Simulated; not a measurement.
Data sheet: W (DFT)

W:
```
W
1.0
    0.00000     3.65866     3.65866
    3.65866     0.00000     3.65866
    3.65866     3.65866     0.00000
W
6
Direct
  0.75000   0.75000   0.75000
  0.50000   0.50000   0.50000
  0.12500   0.62500   0.12500
  0.12500   0.12500   0.12500
  0.62500   0.12500   0.12500
  0.12500   0.12500   0.62500
```

Space group Fd-3m (No. 227); conventional cell a = 7.317 Å, b = 7.317 Å, c = 7.317 Å, α = 90.00°, β = 90.00°, γ = 90.00°.

Method: plane-wave PAW PBEsol. Structure relaxed to zero pressure with the same functional. Other levels are named where they apply.

**Cell and energy**

```json
{
  "volume_per_atom": "16.32 Å³",
  "density": "18.70 g/cm³"
}
```

**Electronic structure**

```json
{
  "electronic_character": "metallic (no gap)",
  "Density of states at the Fermi level": "1.5 states/eV per atom (mean over ±0.08 eV)"
}
```

**Mechanics**

```json
{
 "Bulk modulus (Birch–Murnaghan fit)": "293 GPa",
 "Pressure derivative B′": "4.2"
}
```

The start of the workflow was typed in or built on a structure type; neither database checked (COD, Materials Project) lists it. It is not the phase usual at ambient conditions (space group No. 229). The cell was relaxed with PBEsol under the symmetry of its start; whether a distortion lowers the energy is not shown. No spin polarisation was allowed. Scalar-relativistic: spin–orbit coupling is off unless named, which matters more the heavier the elements.

Potentials: the earlier of the program's two PAW sets. The files were generated under PBE; for other functionals the program regenerates the frozen cores, and for LDA and PBEsol the local potential too.
